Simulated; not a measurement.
GaFe3 (Cu3Au type, Pm-3m) at seven volumes, PBE in a plane-wave PAW code, scaled uniformly. One row is withheld.

| V (Å³/atom) | P (GPa) |
|---|---|
| 11.114 | 19.24 |
| 11.481 | 11.84 |
| 11.847 | ? |
| 12.213 | 0.00 |
| 12.580 | -4.81 |
| 12.946 | -8.89 |
| 13.313 | -12.29 |

Question: Fit the shown pressures and predict the withheld one.

Answer: P = (3/2)B₀(x^(7/2) − x^(5/2))[1 + (3/4)(B′ − 4)(x − 1)] with x = (V₀/V)^(2/3). Least squares on the six rows gives V₀ = 12.210 Å³/atom, B₀ = 170 GPa, B′ = 4.00. At V = 11.847, x = 1.0203 and P = 5.45 GPa. The run itself gave 5.50 GPa.

The workflow started from a Materials Project entry (that database holds measured and hypothetical structures alike); the Crystallography Open Database files this formula in space group No. 221, but the cells were not matched. Whether it is the stable phase at ambient conditions was not checked. The PBE relaxation kept the symmetry of its start; whether a distortion lowers the energy is not shown. Spin order of the final state: ferromagnetic, chosen from 4 collinear starts compared on coarse meshes (ties went to the first, and starts can fall back to one state), not a proven ground state.

Potentials: the later of the program's two PAW sets.
